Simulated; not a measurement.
KNbO$_{3}$ in space group P4mm (No. 99; Nb on 1b, K on 1a, O on 1b, O on 2c), r²SCAN (plane waves, PAW), all energies at zero smearing, with the estimated change up to a 700 eV cutoff added, with one set of potentials and settings (totals compare only within such a set). Cell of 5 atoms (1 Nb, 1 K, 3 O): -7817.953 eV.

| element | reference phase | E (eV/atom) |
|---|---|---|
| Nb | Im-3m, 1 atoms in the cell | -4563.6321 |
| K | Im-3m, 1 atoms in the cell | -1542.4813 |
| O | C2/m, 4 atoms in the cell, spin-polarised | -566.0281 |

Formation energy per atom, worked out: (-7817.953 − 1×(-4563.6321) − 1×(-1542.4813) − 3×(-566.0281))/5 = -2.751 eV/atom (-265 kJ per mol of atoms), at 0 K, without zero-point energy or fitted corrections.

This is a known high-temperature phase of the composition, computed here at zero pressure and temperature. The cell was relaxed with r²SCAN under the symmetry of its start. At this level the phase is dynamically unstable (imaginary phonons). The run is not spin-polarised. The references are the lowest solids computed at this level, not always the standard phases (solids in place of the gases).

Potentials: the later of the program's two PAW sets.
